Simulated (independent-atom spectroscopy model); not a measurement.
**X-ray reflectivity of WO₃ / Si**

Calculated: specular X-ray reflectivity by Parratt recursion with Névot-Croce roughness and Henke factors; no beam divergence or background; θ is the grazing angle of incidence, not 2θ. Photon energy 8047.8 eV; layers from the top.

| layer | density (g/cm³) | thickness (nm) | roughness of its top (nm) |
| --- | --- | --- | --- |
| WO₃ | 6.87 | 29.6 | 0.86 |
| Si | 2.33 | substrate | 0.2 |

```csv
θ (°),log₁₀ R
0.08,-0.01
0.11,-0.02
0.14,-0.03
0.17,-0.03
0.2,-0.04
0.23,-0.05
0.26,-0.07
0.29,-0.09
0.32,-0.15
0.35,-0.40
0.38,-1.02
0.41,-0.89
0.44,-1.57
0.47,-1.68
0.5,-1.41
0.53,-1.73
0.56,-2.67
0.59,-2.12
0.62,-1.91
0.65,-2.20
0.68,-3.19
0.71,-2.74
0.74,-2.36
0.77,-2.48
0.8,-3.15
0.83,-3.76
0.86,-2.87
0.89,-2.76
0.92,-3.08
0.95,-4.38
0.98,-3.64
1.01,-3.14
1.04,-3.17
1.07,-3.66
1.1,-5.56
1.13,-3.73
1.16,-3.44
1.19,-3.57
1.22,-4.20
1.25,-4.75
1.28,-3.91
1.31,-3.74
1.34,-3.94
1.37,-4.58
1.4,-4.62
1.43,-4.11
1.46,-4.03
1.49,-4.27
1.52,-4.77
1.55,-4.64
```

The reflectivity stays below one half from 0.35° on. Away from its ends the grid shows 10 minima deeper than 0.02 in log₁₀ R, and log₁₀ R is -4.6 at 1.55°.
